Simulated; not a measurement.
## Data sheet: Li (DFT)

Li:
```
Li
1.0
   -3.47241     3.47241     3.47241
    3.47241    -3.47241     3.47241
    3.47241     3.47241    -3.47241
Li
8
Direct
  0.00164   0.50000   0.00000
  0.50000   0.00000   0.50164
  0.00000   0.00164   0.50000
  0.99836   0.99836   0.99836
  0.49836   0.49836   0.49836
  0.00000   0.50164   0.50000
  0.50000   0.00000   0.00164
  0.50164   0.50000   0.00000
```

Space group I-43d (No. 220), nearly bcc (W type); conventional cell a = 6.9448 Å, b = 6.9448 Å, c = 6.9448 Å, α = 90.00°, β = 90.00°, γ = 90.00°.

Method: plane-wave PAW r²SCAN+D4. The cell and atoms are relaxed at this level. Other levels are named where they apply.

Cell and energy:

```yaml
volume_per_atom: 20.93 Å³
density: 0.55 g/cm³
```

Electronic structure:

```yaml
electronic_character: metallic (no gap)
Density of states at the Fermi level: 0.39 states/eV per atom (mean over ±0.08 eV)
```

The cell lies within 0.08 Å of space group Im-3m (bcc (W type)), so the lower symmetry may be a remainder of the relaxation. Symmetry was held in the r²SCAN+D4 relaxation. The pairwise dispersion correction was not fitted to metals.

Potentials: the later of the program's two PAW sets.
